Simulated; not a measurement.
ThSi2, DFT, r2SCAN, PAW with the program's default frozen-core files, scalar-relativistic, run on 2 threads of Intel(R) Xeon(R) Platinum 8488C (Sapphire Rapids) on a shared host.

The cell comes from COD entry 4124656, which wasn't checked; take it as a given geometry.

Command: `dft run input.yaml --threads 2 --pin off --max-ram 6144MiB --backend cpu --events-out ev --progress --plain --runs-dir out`

```yaml
crystal:
  lattice:
    - [3.985, 0.0, 0.0]
    - [-1.9925, 3.4511112341, 0.0]
    - [0.0, 0.0, 4.22]
  atoms:
    - { symbol: Th, position: [0.0, 0.0, 0.0] }
    - { symbol: Si, position: [0.3333333333, 0.6666666667, 0.5] }
    - { symbol: Si, position: [0.6666666667, 0.3333333333, 0.5] }
kpoints:
  mp_grid: { grid: [6, 6, 5] }
scf:
  occupations: { method: fermi_dirac, width: 0.08 }
hamiltonian:
  xc: r2scan
  pseudopotentials: { kind: paw }
output:
  forces: true
  stress: true
md:
  timestep: 2.0
  n_steps: 15
  ensemble: nvt_langevin
  temperature: 800
  initial_velocities: maxwell_boltzmann
  seed: 849467
```

How large is the problem that the program sets up?

92 irreducible k-points, 1461 plane waves at Γ, 14 bands.

About how long does it take, and how much memory does it use?

110 s of wall time for 94 SCF iterations, with a peak of 0.65 GiB. Times on shared machines scatter by tens of per cent.
